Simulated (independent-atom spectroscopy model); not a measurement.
**X-ray reflectivity of Fe / Si**

Calculated: specular X-ray reflectivity by Parratt recursion with Névot-Croce roughness and Henke factors; no beam divergence or background; θ is the grazing angle of incidence, not 2θ. Photon energy 8047.8 eV; layers from the top.

```
layer  density (g/cm³)  thickness (nm)  roughness of its top (nm)
   Fe             7.76            6.02                       0.49
   Si             2.33       substrate                       0.84
```

| θ (°) | log₁₀ R |
| --- | --- |
| 0.1 | -0.03 |
| 0.15 | -0.05 |
| 0.2 | -0.08 |
| 0.25 | -0.21 |
| 0.3 | -0.33 |
| 0.35 | -0.47 |
| 0.4 | -0.63 |
| 0.45 | -0.81 |
| 0.5 | -1.02 |
| 0.55 | -1.26 |
| 0.6 | -1.53 |
| 0.65 | -1.84 |
| 0.7 | -2.19 |
| 0.75 | -2.60 |
| 0.8 | -2.99 |
| 0.85 | -3.15 |
| 0.9 | -3.07 |
| 0.95 | -2.98 |
| 1 | -2.93 |
| 1.05 | -2.93 |
| 1.1 | -2.98 |
| 1.15 | -3.07 |
| 1.2 | -3.19 |
| 1.25 | -3.33 |
| 1.3 | -3.51 |
| 1.35 | -3.70 |
| 1.4 | -3.91 |
| 1.45 | -4.09 |
| 1.5 | -4.23 |
| 1.55 | -4.30 |
| 1.6 | -4.32 |
| 1.65 | -4.34 |
| 1.7 | -4.35 |
| 1.75 | -4.39 |
| 1.8 | -4.45 |
| 1.85 | -4.52 |
| 1.9 | -4.62 |
| 1.95 | -4.73 |
| 2 | -4.84 |
| 2.05 | -4.97 |

The reflectivity stays below one half from 0.3° on. Away from its ends the grid shows 1 minimum deeper than 0.02 in log₁₀ R, and log₁₀ R is -5.0 at 2.05°.
